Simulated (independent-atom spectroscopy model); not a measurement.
## Angle-resolved photoemission from 7.8 nm AlAs on SrTiO₃

Simulated: angle-resolved photoelectron peak ratio of a uniform film on a substrate, with effective attenuation lengths from TPP-2M inelastic mean free paths (nominal band gaps) corrected for elastic scattering by the single-scattering albedo, Dirac-Hartree-Slater cross sections, magic-angle geometry in the dipole approximation. Angles are from the surface normal. Film AlAs (3.62 g/cm³) on SrTiO₃ (5.12 g/cm³), photon energy 1486.7 eV, peaks As 3p3/2 (film) and O 1s (substrate).

Attenuation lengths: 2.60 nm for the film peak in the film, 1.94 nm for the substrate peak in the film and 1.58 nm in the substrate.

The ratio is R = R∞·[1 − exp(−d/(L_f cos θ))]/exp(−d/(L_s cos θ)), with L_f and L_s the first two lengths and R∞ = 0.6406 the ratio of the bulk signals, which holds the third.

| emission angle (°) | film/substrate ratio |
| --- | --- |
| 0 | 34.0 |
| 10 | 36.3 |
| 20 | 44.4 |
| 30 | 64.6 |
| 40 | 120 |
| 45 | 187 |
